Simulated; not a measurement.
A geometry of Ti away from equilibrium: step 12 of the relaxation of a generated cell, Ti built in the AFLOW prototype A_hP4_194_f (as in C). Calculation: PBEsol (plane waves to 420 eV, PAW, scalar-relativistic). Γ-centred k-mesh 10×10×6 on the run's cell (coarser than for final values), Fermi–Dirac smearing 0.05 eV.

```
CELL_PARAMETERS angstrom
      4.51866     0.00000     0.00000
     -2.25933     3.91327     0.00000
      0.00000     0.00000     4.80644
ATOMIC_POSITIONS crystal
  Ti 0.33333 0.66667 0.00000
  Ti 0.66667 0.33333 0.50000
  Ti 0.66667 0.33333 0.00000
  Ti 0.33333 0.66667 0.50000
```

Task: Which atoms carry the largest force, and which way does it point?

Result: No atom: all forces are below 0.005 eV/Å; only the cell is out of equilibrium.

Task: What is the pressure?

Result: +2.8 GPa, compression positive.

No spin polarisation in the result.

The run could not lose the symmetry of its start: the end is stationary, and may be a saddle point rather than a minimum.

The end of the path is a generated cell of Ti: the first start was made by placing the elements on the sites of a structure type, and the end was not matched to a known phase here, so it may be hypothetical. Known forms of Ti include space group No. 194.
